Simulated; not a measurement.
KTaO3:
```cif
data_KO3Ta
_chemical_formula_sum 'K1 Ta1 O3'
_space_group_name_H-M_alt 'Pm-3m'
_space_group_IT_number 221
_space_group_name_Hall '-P 4 2 3'
_cell_length_a 3.98413
_cell_length_b 3.98413
_cell_length_c 3.98413
_cell_angle_alpha 90.000
_cell_angle_beta 90.000
_cell_angle_gamma 90.000
loop_
_atom_site_label
_atom_site_type_symbol
_atom_site_symmetry_multiplicity
_atom_site_Wyckoff_symbol
_atom_site_fract_x
_atom_site_fract_y
_atom_site_fract_z
_atom_site_occupancy
K1 K 1 b 0.50000 0.50000 0.50000 1
Ta1 Ta 1 a 0.00000 0.00000 0.00000 1
O1 O 3 d 0.00000 0.00000 0.50000 1
```

Relaxed with PBEsol.

Give the optical modes at the zone centre with their infrared activity from DFPT, PBEsol (plane waves, PAW).

Transverse frequencies, without the LO–TO term; a row sums one degenerate level.

```csv
ω (cm⁻¹),degeneracy,IR ((D/Å)²/amu),activity,symmetry
66,3,147.87,IR,T1u
180,3,17.13,IR,T1u
256,3,0.00,IR-inactive,T2u
529,3,75.18,IR,T1u
```

How high does the top mode go among those that the LO–TO term moves?

791 cm⁻¹ for q along x.

Symmetry was held in the PBEsol relaxation; phonons on a q-mesh show no instability. The run is not spin-polarised. Spin–orbit coupling is left out wherever it is not named.

Potentials: the earlier of the program's two PAW sets. The files were generated under PBE; for other functionals the program regenerates the frozen cores, and for LDA and PBEsol the local potential too.
